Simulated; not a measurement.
How far is this ZrB2 from the hull?

Theory: DFT PBE, scalar-relativistic, plane waves, PAW. Settings: cutoff 420 eV, Γ-centred meshes spaced at most about 0.3 Å⁻¹, and about 0.25 Å⁻¹ or finer for metals (2π included), Gaussian smearing. No spin polarisation.

Formation energies are uncorrected and refer to the elements' standard structures at the same level.

Temperature and zero-point effects are left out.

The competitors are the elements and 3 reference phases of this chemical system (from databases or known types: ZrB, ZrB12, ZrB2), relaxed at the same level; other known phases may be missing.

The candidate was reached from: random cell.

Space group I4/mmm (No. 139). a = 4.164 Å, b = 4.164 Å, c = 7.539 Å, α = 90.00°, β = 90.00°, γ = 90.00°
```
atom  site  symmetry       x       y       z
  Zr    4e       4mm  0.0000  0.0000  0.1912
   B    8j      m2m. 0.2009  0.5000  0.0000
```

Task: Where does it stand against these competitors?

Result: Not the lowest form: another structure of the same formula lies lower. Its formation energy is -0.539 eV/atom. The lowest competing phase at this composition is this:

| phase | space group | source | share of atoms | ΔE_f (eV/atom) |
| --- | --- | --- | --- | --- |
| ZrB2 | P6/mmm (No. 191) | Materials Project | 1.0000 | -1.019 |

The candidate lies 0.48 eV/atom above this phase. The candidate matches no cell in the subsets of the Crystallography Open Database and the Materials Project at hand. The margin is far too high for a likely synthesis. It holds B–B nets (shortest 1.67 Å).
